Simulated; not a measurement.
## Cu$_{2}$Se: computed property card

Cu2Se:
```xyz
3
Lattice="0.0000 2.8693 2.8693 2.8693 0.0000 2.8693 2.8693 2.8693 0.0000" Properties=species:S:1:pos:R:3 pbc="T T T"
Cu     4.3040     4.3040     4.3040
Cu     2.8693     2.8693     2.8693
Se     0.0000     0.0000     0.0000
```

Space group F-43m (No. 216); conventional cell a = 5.739 Å, b = 5.739 Å, c = 5.739 Å, α = 90.00°, β = 90.00°, γ = 90.00°.

Method: the unnamed program at the r²SCAN level (PAW). Geometry: relaxed at this level of theory. Other levels are named where they apply.

### Cell and energy

```
Item                                                            Value
-----------------------------------------------------  --------------
Volume per atom                                              15.75 Å³
Density                                                    7.24 g/cm³
Formation energy from the elements (no fitted shifts)  -0.001 eV/atom
```

### Electronic structure

```
Quantity                                                                                                   Result
------------------------------------  ---------------------------------------------------------------------------
Electronic character                  no gap, with almost no states at the Fermi level (zero-gap or semimetallic)
Density of states at the Fermi level                                 0.02 states/eV per atom (mean over ±0.08 eV)
Gap with spin–orbit coupling                                                                      none (metallic)
```

### Mechanics

```
Property                                                               Result
-------------------------------------  --------------------------------------
Bulk modulus (Birch–Murnaghan fit)                                   98.6 GPa
Pressure derivative B′                                                    4.8
Elastic constants (relaxed ions, GPa)      C11 = 90.5, C12 = 103, C44 = -27.7
Mechanical stability                   unstable (C has a negative eigenvalue)
```

### Phonons

```
Property                                       Result
-----------------------------  ----------------------
Highest zone-centre frequency                173 cm⁻¹
Zone-centre stability          no imaginary mode at Γ
```

### Charges

```
Quantity                               Value
-------------  -----------------------------
Bader charges  Cu +0.28 to +0.36, Se -0.64 e
```

The workflow started from an entry of the Crystallography Open Database (COD). This cell is an ordered model, with half of the copper in tetrahedral and half in octahedral holes of the Se lattice. In real cubic Cu2Se the copper is disordered and mainly tetrahedral, so these values, the shear instability among them, belong to the model. Whether it is the stable phase at ambient conditions was not checked. Symmetry was held in the r²SCAN relaxation. No spin polarisation was allowed. A small band overlap can be real or an error of a semilocal functional. As this level gives no gap, shear constants depend on the k-mesh and smearing (Fermi–Dirac, 0.1 eV here). As this level gives no gap, phonon frequencies hold no LO–TO term and depend on the k-mesh and smearing (Fermi–Dirac, 0.1 eV here). The references are the lowest solids computed at this level, not always the standard phases. Scalar-relativistic: spin–orbit coupling is off unless named, which matters more the heavier the elements.

Potentials: the later of the program's two PAW sets.
